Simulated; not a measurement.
**Data sheet: Zr2Si (DFT)**

Zr₂Si:
```cif
data_Si4Zr8
_chemical_formula_sum 'Zr8 Si4'
_space_group_name_H-M_alt 'I4/mcm'
_space_group_IT_number 140
_space_group_name_Hall '-I 4 2c'
_cell_length_a 6.63066
_cell_length_b 6.63066
_cell_length_c 5.29514
_cell_angle_alpha 90.000
_cell_angle_beta 90.000
_cell_angle_gamma 90.000
loop_
_atom_site_label
_atom_site_type_symbol
_atom_site_symmetry_multiplicity
_atom_site_Wyckoff_symbol
_atom_site_fract_x
_atom_site_fract_y
_atom_site_fract_z
_atom_site_occupancy
Zr1 Zr 8 h 0.15758 0.34242 0.00000 1
Si1 Si 4 a 0.00000 0.00000 0.25000 1
```
(The calculation used a cell of 6 atoms; values per cell refer to that cell.)

Space group I4/mcm (No. 140); conventional cell a = b = 6.631 Å, c = 5.295 Å, α = β = γ = 90.00°.

Method: r²SCAN (plane waves, PAW). Structure relaxed to zero pressure with the same functional. Other levels are named where they apply.

**Cell and energy**

```yaml
volume_per_atom: 19.40 Å³
density: 6.01 g/cm³
Formation energy from the elements (no fitted shifts): -835 meV/atom
```

**Electronic structure**

```yaml
electronic_character: metallic (no gap)
Density of states at the Fermi level: 0.45 states/eV per atom (mean over ±0.08 eV)
```

**Mechanics**

```yaml
Bulk modulus (Birch–Murnaghan fit): 131 GPa
Pressure derivative B′: 3.6
```

**Charges**

```yaml
bader_charges: Zr +0.83, Si -1.66 e
```

The first step of the workflow began from a Materials Project structure, measured or hypothetical; the Crystallography Open Database files this formula in space group No. 140, but the cells were not matched. Its standing as an ambient phase is unchecked. Symmetry was held in the r²SCAN relaxation; its stability against distortions is not shown here. The run is not spin-polarised. The references are the lowest solids computed at this level, not always the standard phases. Spin–orbit coupling is left out wherever it is not named.

Potentials: the later of the program's two PAW sets.
